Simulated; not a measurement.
AlP (wurtzite, P6_3mc) under volume change, plane-wave PAW HSE06, shape and atoms relaxed at each volume.

| V (Å³/atom) | E − E(relaxed) (meV/atom) | P (GPa) | gap on the k-mesh (eV) |
|---|---|---|---|
| 18.683 | 55.1 | 10.33 | 2.57 |
| 19.299 | 23.2 | 6.35 | 2.61 |
| 19.915 | ___ | ___ | ___ |
| 20.531 | 0.0 | 0.00 | 2.66 |
| 21.147 | ___ | ___ | ___ |
| 21.763 | 19.0 | -4.70 | 2.70 |
| 22.379 | 40.7 | -6.56 | 2.72 |

Task: Fill in the missing entries.

Result: 
- 21.147, E − E(relaxed) (meV/atom): 5.0
- 21.147, P (GPa): -2.53
- 21.147, gap on the k-mesh (eV): 2.69
- 19.915, E − E(relaxed) (meV/atom): 5.5
- 19.915, P (GPa): 2.94
- 19.915, gap on the k-mesh (eV): 2.64

Task: What does a third-order Birch–Murnaghan fit give for V₀, B₀ and B′?

Result: V₀ = 20.53 Å³/atom, B₀ = 90.6 GPa, B′ = 4.0.

Task: How does the gap respond to pressure near equilibrium?

Result: dE_g/d ln V ≈ 0.8 eV, so dE_g/dP = −(dE_g/d ln V)/B₀ ≈ -9.0 meV/GPa (for the gap sampled on this mesh).

The cell is a constructed one: a structure type filled with these elements; the Crystallography Open Database copy checked does not list it. It is not the phase usual at ambient conditions (space group No. 216). Symmetry was held in the HSE06 relaxation; its stability against distortions is not shown here.

Potentials: the later of the program's two PAW sets.
